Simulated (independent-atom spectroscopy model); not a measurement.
**Microprobe k-ratios of LiO**

Material: LiO, density 2.33 g/cm³ (from a cell in the Crystallography Open Database). Simulated microprobe data: single-scattering Monte Carlo (8000 tracks, Dirac elastic cross sections, Joy-Luo stopping), k-ratios against notional pure-element standards, absorption on the way out, no fluorescence or Coster-Kronig feeding. H to Be give no line. Absorption of lines under 1 keV comes from tables that are poor there, so their k-ratios are uncertain by tens of per cent; lines near an edge of the matrix are ill-defined too.

Beam 5 keV at normal incidence, take-off angle 40°.

| line | mass share (%) | k-ratio | k / mass fraction | escaping fraction | mean depth (nm) |
| --- | --- | --- | --- | --- | --- |
| O Kα | 69.7 | 0.678 | 0.97 | 0.94 | 130 |

Run: 0.16 s of CPU time on 1 thread of Intel(R) Xeon(R) Processor @ 2.60GHz (shared host), peak memory 0.87 GiB. The time includes the standards where they had not yet been cached.
